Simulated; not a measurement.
Relaxed candidate structures of ZrSi₂:

A. Fm-3m (No. 225), cF12, fluorite type; a = 6.288 Å, b = 6.288 Å, c = 6.288 Å, α = 90.00°, β = 90.00°, γ = 90.00°; Zr 4a (0.000, 0.000, 0.000); Si 8c (0.250, 0.250, 0.250)

B. I-42d (No. 122), tI12; a = 9.0351 Å, b = 9.0351 Å, c = 2.8033 Å, α = 90.00°, β = 90.00°, γ = 90.00°; Si 8d (0.133, 0.250, 0.125); Zr 4b (0.000, 0.000, 0.500)

C. Cmcm (No. 63), oS12; a = 3.6887 Å, b = 14.8584 Å, c = 3.6668 Å, α = 90.00°, β = 90.00°, γ = 90.00°; Si 4c (0.000, 0.052, 0.250); Si 4c (0.000, 0.250, 0.750); Zr 4c (0.000, 0.394, 0.250)

D. I4/mmm (No. 139), tI6; a = b = 5.3196 Å, c = 4.5839 Å, α = β = γ = 90.00°; Si 4c (0.000, 0.500, 0.000); Zr 2b (0.000, 0.000, 0.500)

Put the candidates in order of energy per atom, lowest first, for r2SCAN (plane waves to 500 eV, PAW, scalar-relativistic).

C (reference, the lowest among the structures calculated here), B (+0.69 eV/atom), A (+0.91 eV/atom), D (+1.11 eV/atom)

Each run could gain symmetry but not lose that of its start, so entries can be saddle points. C is the C49 type, the known structure of ZrSi₂. A, B and D are hypothetical cells (placed on a structure type or drawn at random). Static energies at zero pressure. The runs use different k-meshes, so differences are rounded accordingly. No spin polarisation in the result. A magnetic state may lie lower.
